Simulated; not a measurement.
Clean, relaxed (100) surface of TiN, space group Fm-3m (No. 225) (top face towards +c; atoms held fixed, by place in the list: 1, 2, 3, 4):

```
CELL_PARAMETERS angstrom
2.97263 0.00000 0.00000
0.00000 2.97263 0.00000
0.00000 0.00000 23.30590
ATOMIC_POSITIONS crystal
Ti 0.50000 0.50000 0.36471
N 0.00000 0.00000 0.36471
Ti 0.00000 0.00000 0.45490
N 0.50000 0.50000 0.45490
Ti 0.50000 0.50000 0.54509
N 0.00000 0.00000 0.54562
Ti 0.00000 0.00000 0.63064
N 0.50000 0.50000 0.63756
```

Computed with an electronic-structure code, DFT PBEsol, scalar-relativistic, plane waves, PAW. Cutoff 420 eV; k points 10×10×1 on the computed 8-atom cell (Γ-centred); Gaussian smearing, width 0.10 eV; no spin polarisation. The cell repeats along c with a dipole correction in the vacuum.

F (atom) is adsorbed on the top face, one adsorbate per 8.8 Å², and relaxed from 3 starting sites (fractions of a and b). The adsorption energy is E(slab + adsorbate) − E(slab) − E(free adsorbate, spin-polarised where open-shell). Heights count from the highest slab atom after relaxation. Δφ is the top face's. Δp counts per cell along +c. Bonded neighbours lie within 1.25 times the sum of covalent radii (1.35 for H) and, on that scale, within 12 % of the closest. With the adsorbate the cell is lengthened along c to keep the vacuum.

```tsv
start	ends at	E_ads (eV)	height (Å)	shortest contact	Δφ (eV)	Δp (e·Å)
top (N) at (0.50, 0.50)	(0.50, 0.50), 4 bonded neighbours (Ti), largest slab move 0.7 Å	-2.79	1.52	F–N 2.20 Å	+4.43	-0.217
hollow (Ti-Ti) at (0.00, 0.50)	(0.00, 0.50), 2 bonded neighbours (Ti)	-4.57	1.45	F–Ti 2.08 Å	+3.81	-0.186
bridge (N-Ti) at (0.25, 0.75)	(0.00, 0.00), 1 bonded neighbour (Ti)	-5.25	1.74	F–Ti 1.74 Å	+4.33	-0.216
```

Among the sites tried, the lowest end comes from the bridge (N-Ti) at (0.25, 0.75) start; other sites may lie lower.

Each end is the local minimum or symmetric point that its start leads to. The slab is only 6.3 Å thick, so the energies aren't converged with thickness.

Spin polarisation was left out, and a magnetic state may lie lower.

Cost: 4 runs of about 21 core-minutes in all, on Arm Neoverse V1 (shared hosts).